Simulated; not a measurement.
A starting guess for CdS:

```xyz
4
Lattice="3.8087 0.0000 0.0000 0.0000 3.8087 0.0000 0.0000 0.0000 6.7064" Properties=species:S:1:pos:R:3 pbc="T T T"
Cd     0.0000     1.9044     0.0000
Cd     1.9044     0.0000     3.3532
S      0.0000     0.0000     1.6766
S      0.0000     0.0000     5.0298
```

Problem. What pressure does PBE in a plane-wave PAW code find here?

Solution. 6.3 GPa.

Problem. Cell and atoms are relaxed under the start's symmetry. What changes?

Solution. The volume grows by 10.0 % and the energy changes by -50 meV/atom; space group P4_2/mmc. Structure at the end of this first relaxation, on a coarse k-mesh:
```xyz
4
Lattice="3.9011 0.0000 0.0000 0.0000 3.9011 0.0000 0.0000 0.0000 7.0291" Properties=species:S:1:pos:R:3 pbc="T T T"
Cd     0.0000     1.9506     0.0000
Cd     1.9506     0.0000     3.5146
S      0.0000     0.0000     1.7573
S      0.0000     0.0000     5.2719
```

The cell is a constructed one: a structure type filled with these elements; neither database checked (COD, Materials Project) lists it. It is not the phase usual at ambient conditions (space group No. 186, 216). The PBE relaxation kept the symmetry of its start; whether a distortion lowers the energy is not shown.

Potentials: the later of the program's two PAW sets.
